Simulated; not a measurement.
The cell below belongs to a search over invented structures; it isn't taken from experiment.

Input and command of a plane-wave DFT calculation:

```yaml
crystal:
  lattice:
    - [3.4799197923, -0.0693775106, 0.0115372765]
    - [-1.8000425828, 3.0530687912, 0.0029519013]
    - [0.0385306445, 0.0336291351, 11.419762021]
  atoms:
    - { symbol: Cd, position: [-0.0037044805, 0.0020151613, 0.4998294783] }
    - { symbol: Cd, position: [0.0103560286, 0.0187591507, -0.0053038955] }
    - { symbol: Cu, position: [0.6635320068, 0.3174087068, 0.7540416214] }
    - { symbol: Cu, position: [0.3069102559, 0.6565405225, 0.2477417727] }
    - { symbol: O, position: [0.6722480866, 0.3305609833, 0.5950228155], spin: 0.25 }
    - { symbol: O, position: [1.015425393, 1.0154942987, 0.7543311939] }
    - { symbol: O, position: [0.6569081411, 0.3308662738, 0.9087114692], spin: 0.25 }
    - { symbol: O, position: [0.0264235366, 0.0162625776, 0.2513458971] }
    - { symbol: O, position: [0.3411707176, 0.6423737684, 0.084751659], spin: 0.25 }
    - { symbol: O, position: [0.3107303143, 0.6697185569, 0.4095279884], spin: 0.25 }
basis:
  ecutwfc: 420
kpoints:
  mp_grid: { grid: [6, 6, 2] }
hamiltonian:
  xc: pbe
scf:
  occupations: { method: gaussian, width: 0.2 }
  lower_state_search: "off"
output:
  forces: true
  stress: true
  eigenvalues: true
  populations: true
magnetization:
  spin_polarized: true
relax:
  adjacent_minimum: "off"
  f_tol: 0.025
  max_steps: 60
  cell: { stress_tol: 0.25 }
```

```bash
dft run input.yaml --threads 1 --pin off --max-ram 2560MiB --backend cpu --events-out ev --progress --plain --runs-dir out
```

Processor: Intel(R) Xeon(R) Processor @ 2.70GHz, 1 thread, on a host shared with other jobs.

**Question.** How long does it run, and how much memory does it take?

**Answer.** About 8.8 min, peak memory 0.74 GiB. It solves 69 bands at 40 k points (after reduction by symmetry) with about 2325 plane waves (on the last cell), in 117 SCF iterations over 5 ionic steps.
